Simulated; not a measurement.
An ordered 4-atom cell of BiB2As on the zincblende lattice (R3m) (r2SCAN geometry), in the program:

```cif
data_structure
_symmetry_space_group_name_H-M 'R3m:H'
_symmetry_Int_Tables_number 160
_cell_length_a 3.6355
_cell_length_b 3.6355
_cell_length_c 17.8882
_cell_angle_alpha 90.000
_cell_angle_beta 90.000
_cell_angle_gamma 120.000
_cell_volume 204.75
loop_
_atom_site_label
_atom_site_type_symbol
_atom_site_symmetry_multiplicity
_atom_site_Wyckoff_symbol
_atom_site_fract_x
_atom_site_fract_y
_atom_site_fract_z
_atom_site_occupancy
As1 As 3 a 0.66667 0.33333 0.33142 1
Bi1 Bi 3 a 0.33333 0.66667 0.16745 1
B1 B 3 a 0.33333 0.66667 0.03400 1
B2 B 3 a 0.66667 0.33333 0.21713 1
```

G0W0@PBE with 256 empty bands, a screening cutoff of 140 eV and a 4×4×4 mesh (PAW, contour deformation) gives 0.738 eV over the mesh points, from a PBE gap of 0.384 eV; it sums over 274 bands with 257 plane waves in the screening and a wave cutoff of 420 eV. The G0W0 figures hold for the stated bands, cutoff and mesh and aren't extrapolated. These are computed values for a spin-unpolarised cell that may be hypothetical; none is a measurement.

(1) Estimate the gap with empty bands 110, screening cutoff 80 eV.

(2) Estimate the gap with starting point HSE06.

(3) Another run gave a Kohn-Sham gap of 0.391 eV and a G0W0 gap of 0.746 eV, summing over 274 bands with 257 plane waves in the screening and a wave cutoff of 1143 eV. What was changed?

(4) Another run gave a Kohn-Sham gap of 0.384 eV and a G0W0 gap of 0.732 eV, summing over 274 bands with 257 plane waves in the screening and a wave cutoff of 420 eV. What was changed?

Results:

(1) 0.670 eV (-0.068 eV), from a Kohn-Sham gap of 0.384 eV.

(2) 0.967 eV (+0.229 eV), from a Kohn-Sham gap of 0.934 eV.

(3) Potentials of the kind norm-conserving, with them a wave cutoff of 1143 eV. The wave cutoff gives it away.

(4) Frequency model Godby-Needs pole. Only the quasiparticle gap differs.

Spin-orbit coupling is left out; in compounds of Pb, Bi, Tl or Hg it can lower a gap by up to about 1 eV, split its edges or invert the bands.

Time and hardware: 5 timed runs behind this (inputs of 4 atoms) took 58 s to 8.4 min of wall time each (median 3.9 min), on 2 threads of Arm Neoverse V1. Launch command: `dft run input.yaml --threads 2 --pin off --max-ram 3686MiB --backend cpu --events-out ev --progress --plain --runs-dir out`. The hosts were shared with other jobs. The program was a development build.
